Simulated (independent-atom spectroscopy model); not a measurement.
## Data sheet for Gd₃Ni from an independent-atom model

Density 8.235 g/cm³ (from a cell in the Crystallography Open Database); formula mass 530 g/mol; mass fractions Gd 88.9 %, Ni 11.1 %.

**Photon attenuation.** Computed as the mass-weighted sum of elemental attenuation coefficients from the Elam tables.

```csv
hν (keV),μ/ρ (cm²/g),half-value layer (mm),photo (%),coherent (%),incoherent (%)
4.23,524.6,0.00160,98.8,1.2,0.0
5,344.7,0.00244,98.3,1.7,0.0
8.048,361.9,0.00233,98.9,1.1,0.0
59.54,10.83,0.0777,96.1,2.9,1.0
100,2.814,0.299,91.5,4.7,3.8
140.5,1.179,0.714,85.1,6.1,8.8
150,1.003,0.839,83.4,6.4,10.2
300,0.2271,3.71,54.5,7.9,37.6
356,0.1722,4.89,45.7,7.5,46.8
359,0.1700,4.95,45.2,7.5,47.3
```

**Electron-excited X-ray lines.** Simulated for a thin foil from relativistic binary-encounter-Bethe cross sections with tabulated yields, Coster-Kronig feeding and branching; no absorption or detector response. Only a fixed set of main lines is modelled (Kα, Kβ; from Sc Lℓ, Lη, Lα, Lβ1-4,6,15, Lγ1-3; from Gd Mα and Mβ, which are rough), and Siegbahn partners within 80 eV are merged at their weighted mean. Lines under 0.5 % are left out.

Conditions: 200 keV beam, spectrum up to 20 keV.

```
energy (keV)  assignment  relative intensity
       0.743       Ni Lℓ                 2.4
       0.760       Ni Lη                0.60
       0.851    Ni Lα1,2                32.0
       0.868      Ni Lβ1                 8.8
       0.940    Ni Lβ3,4                 1.7
       1.185    Gd Mα1,2                57.8
       1.217       Gd Mβ                23.1
       5.362       Gd Lℓ                 4.1
       6.050       Gd Lη                 1.2
       6.054    Gd Lα1,2               100.0
       6.687      Gd Lβ4                 8.7
       6.713      Gd Lβ1                44.8
       6.832      Gd Lβ3                12.4
       6.867      Gd Lβ6                0.97
       7.102   Gd Lβ2,15                17.0
       7.472    Ni Kα1,2                34.3
       7.790      Gd Lγ1                 7.9
       8.098    Gd Lγ2,3                 5.1
       8.265    Ni Kβ1,3                 4.7
```

**Photoelectron survey.** Simulated without chemical shifts from Dirac-Slater cross sections, dipole angular factors and TPP-2M paths; analyser transmission is flat. The TPP-2M gap parameter is set to 0, which shortens the paths if the solid is an insulator. At this photon energy non-dipole terms are ignored and TPP-2M is extrapolated. Listed are full shells bound by more than 14 eV, with kinetic energy above 150 eV and area above 1 % of the strongest (a doublet is listed only if both partners pass the cuts on binding and kinetic energy, and then whole if its stronger partner passes 1 %); Auger lines and the 2s levels of N, O and F are left out, and shallow levels are bands in real solids.

Conditions: photon energy 5414.7 eV, 45° between source and analyser.

```
binding energy (eV)  assignment  relative intensity
               20.0       Gd 5p                 6.3
               36.0       Gd 5s                 2.5
               66.2    Ni 3p3/2                 1.3
               68.0    Ni 3p1/2                0.71
              110.8       Ni 3s                 1.8
              142.6       Gd 4d                32.3
              271.0    Gd 4p3/2                27.1
              286.0    Gd 4p1/2                15.2
              378.6       Gd 4s                13.3
              852.7    Ni 2p3/2                 9.2
              870.0    Ni 2p1/2                 4.9
             1008.6       Ni 2s                10.3
             1189.6    Gd 3d5/2                86.8
             1221.9    Gd 3d3/2                62.3
             1544.0    Gd 3p3/2               100.0
             1688.0    Gd 3p1/2                53.6
             1881.0       Gd 3s                39.1
```

**Electron mean free paths.** Computed with TPP-2M (inelastic) and free-atom Dirac partial waves (elastic, transport); the effective attenuation length for overlayers is L = λ(1 − 0.738 ω) with albedo ω = λ/(λ + λ_tr). The TPP-2M gap parameter is set to 0, which shortens the paths if the solid is an insulator. Both formulas are extrapolated above 2 keV.

TPP-2M valence count per formula unit: 37; free-electron plasmon energy 21.8 eV.

| energy (eV) | inelastic λ (nm) | elastic (nm) | transport (nm) | albedo | attenuation length (nm) |
| --- | --- | --- | --- | --- | --- |
| 283 | 0.753 | 0.480 | 1.89 | 0.284 | 0.595 |
| 300 | 0.779 | 0.495 | 1.91 | 0.290 | 0.613 |
| 324 | 0.817 | 0.515 | 1.99 | 0.291 | 0.641 |
| 1000 | 1.78 | 0.902 | 4.56 | 0.281 | 1.41 |
| 1400 | 2.30 | 1.08 | 6.61 | 0.258 | 1.86 |
| 2000 | 3.03 | 1.30 | 10.1 | 0.231 | 2.52 |
| 3000 | 4.19 | 1.63 | 17.0 | 0.198 | 3.58 |
| 8000 | 9.41 | 2.89 | 67.5 | 0.122 | 8.56 |
